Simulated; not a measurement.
BeSe (wurtzite, P6_3mc) at seven volumes, PBEsol (plane waves, PAW), shape and atoms relaxed at each. One row is withheld.

| V (Å³/atom) | P (GPa) | gap on the k-mesh (eV) |
|---|---|---|
| 15.358 | 8.97 | 2.71 |
| 15.864 | ? | ? |
| 16.370 | 2.56 | 2.98 |
| 16.877 | 0.00 | 3.09 |
| 17.383 | -2.21 | 3.18 |
| 17.889 | -4.12 | 3.22 |
| 18.395 | -5.77 | 3.23 |

### Question
Fit the shown pressures and predict the withheld one.

### Answer
Third-order Birch–Murnaghan: P = (3/2)B₀(x^(7/2) − x^(5/2))[1 + (3/4)(B′ − 4)(x − 1)] with x = (V₀/V)^(2/3). Least squares on the six rows gives V₀ = 16.877 Å³/atom, B₀ = 79.19 GPa, B′ = 3.89. At V = 15.864, x = 1.0421 and P = 5.53 GPa. The run itself gave 5.53 GPa.

### Question
Do the same for the gap.

### Answer
A parabola in y = ln(V/V₀) gives E_g = 3.09 + (2.8)y + (-13)y² eV; at y = -0.0619 that is 2.87 eV. The run gave 2.85 eV.

The start of the workflow was typed in or built on a structure type; neither database checked (COD, Materials Project) lists it. COD files the formula under space group No. 216. Its standing as an ambient phase is unchecked. The cell was relaxed with PBEsol under the symmetry of its start; whether a distortion lowers the energy is not shown. Spin–orbit coupling is left out wherever it is not named.

Potentials: the later of the program's two PAW sets.
